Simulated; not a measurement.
LiSiN in space group P6_3mc (No. 186; Li on 2b, Si on 2a, N on 2b) under volume change, PBEsol in a plane-wave PAW code, shape and atoms relaxed at each volume.

| V (Å³/atom) | E − E(relaxed) (meV/atom) | P (GPa) |
|---|---|---|
| 9.613 | 30.2 | 11.02 |
| 9.929 | 12.7 | 6.77 |
| 10.246 | 3.0 | 3.14 |
| 10.563 | 0.0 | -0.01 |
| 10.880 | [?] | [?] |
| 11.197 | 10.5 | -5.08 |
| 11.514 | [?] | [?] |

Task: Fill in the missing entries.

Result: 
- 11.514, E − E(relaxed) (meV/atom): 22.6
- 11.514, P (GPa): -7.09
- 10.880, E − E(relaxed) (meV/atom): 2.8
- 10.880, P (GPa): -2.73

Task: What does a third-order Birch–Murnaghan fit give for V₀, B₀ and B′?

Result: V₀ = 10.56 Å³/atom, B₀ = 97.3 GPa, B′ = 3.9.

The start of the workflow was typed in or built on a structure type; neither database checked (COD, Materials Project) lists it. Whether it is the stable phase at ambient conditions was not checked. The PBEsol relaxation kept the symmetry of its start; its stability against distortions is not shown here.

Potentials: the earlier of the program's two PAW sets. The files were generated under PBE; for other functionals the program regenerates the frozen cores, and for LDA and PBEsol the local potential too.
